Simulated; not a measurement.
Kick test of a cell of CsAu

The cell was reached from a generator's guess, though it ends in a space group that the part of the Crystallography Open Database at hand lists for this formula.

Method: DFT PBE, scalar-relativistic, plane waves, PAW. Plane waves to 420 eV, a k mesh through Γ of 6×6×6 on the computed 2-atom cell and Gaussian smearing (0.02 eV); no spin polarisation.

The cell below (2 atoms, space group Pm-3m (No. 221)) is relaxed within its symmetry.

```xyz
2
Lattice="4.3740 0.0000 0.0000 0.0000 4.3740 0.0000 0.0000 0.0000 4.3766" Properties=species:S:1:pos:R:3 pbc="T T T"
Cs    0.0000    0.0000    2.1883
Au    2.1870    2.1870    0.0000
```

For the test a repeat of it with 4 atoms (edges 4.37, 4.38, 8.75 Å) was strained at random (σ = 1.5 % a component), the atoms were moved at random (σ = 0.15 Å), and all was relaxed again on a coarse 4×4×2 mesh (in the run’s order of axes) with 0.10 eV smearing, with no symmetry imposed.

Spin–orbit coupling, which can matter for Au, is left out.

Question: Is the structure stable against such a distortion?

Answer: It returns, within 1 meV/atom of the unmoved cell on that mesh and with the same symmetry when read at 0.1 Å (P1 at 0.01 Å, so small strains and shifts remain). So it is stable against the distortions that fit this cell and that this random move excites. Modes that don't fit the cell aren't tested.

Wall times, where recorded: PBE single point (4 atoms), 2.4 s; PBE cell relaxation (2 runs, 2 to 4 atoms), 6.9 to 22 s each. They ran on one thread of AMD EPYC 9R45 (Zen 5). Launch command: `dft run input.yaml --threads 1 --pin off --max-ram 2560MiB --backend cpu --events-out ev --progress --plain --runs-dir out`. Each time covers all that its run computed. The hosts were shared, and the program was a development build.
